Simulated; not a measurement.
# BeS, first-principles data

BeS:
```yaml
crystal:
  lattice:
    - [3.27103, 0.00000, 0.00000]
    - [-1.63551, 2.83279, 0.00000]
    - [0.00000, 0.00000, 5.20655]
  atoms:
    - { symbol: Be, position: [0.00000, 0.00000, 0.00000] }
    - { symbol: Be, position: [0.00000, 0.00000, 0.50000] }
    - { symbol: S, position: [0.33333, 0.66667, 0.25000] }
    - { symbol: S, position: [0.66667, 0.33333, 0.75000] }
```

Space group P6_3/mmc (No. 194), NiAs type; conventional cell a = b = 3.271 Å, c = 5.207 Å, α = β = 90.00°, γ = 120.00°.

Method: PBEsol (plane waves, PAW). The cell and atoms are relaxed at this level. Other levels are named where they apply.

**Cell and energy**

* **Volume per atom**: 12.06 Å³
* **Density**: 2.83 g/cm³
* **Formation energy from the elements (no fitted shifts)**: -0.65 eV/atom

**Electronic structure**

Band gap: 1.39 eV (indirect)
Valence-band maximum: at Γ
Conduction-band minimum: at K (2 equivalent valleys)
Smallest direct gap on the standard path: 3.40 eV
Electron effective mass: 0.35, 0.60, 0.60 mₑ (principal values)
Hole effective mass: 0.19, 4.0, 4.0 mₑ (principal values)
HSE06 gap on the PBEsol cell: 2.24 eV

**Mechanics**

* **Bulk modulus (Birch–Murnaghan fit)**: 115 GPa
* **Pressure derivative B′**: 3.8
* **Elastic constants (relaxed ions, GPa)**: C11 = 206, C12 = 93.6, C13 = 46.1, C33 = 249, C44 = 22.9
* **Mechanical stability**: stable (all eigenvalues of C positive)
* **Hill bulk and shear moduli**: 115 and 44.9 GPa
* **Young's modulus**: 119 GPa
* **Poisson's ratio**: 0.33
* **Debye temperature from the elastic constants**: 580 K

**Dielectric response**

Electronic dielectric constant ε∞ (DFPT): 9.00 (xx = yy), 9.92 (zz)
Born charges (a third of the trace): Be +2.70, S -2.70 e

**Phonons**

- Highest zone-centre frequency (without LO–TO term): 595 cm⁻¹
- Zone-centre stability: unstable, softest mode 177i cm⁻¹
- Dynamical stability on the path: unstable, down to 177i cm⁻¹

This is a known high-pressure phase of the composition, computed here at zero pressure and temperature. The PBEsol relaxation kept the symmetry of its start. The references are the lowest solids computed at this level, not always the standard phases.

Potentials: the earlier of the program's two PAW sets. The files were generated under PBE; for other functionals the program regenerates the frozen cores, and for LDA and PBEsol the local potential too.
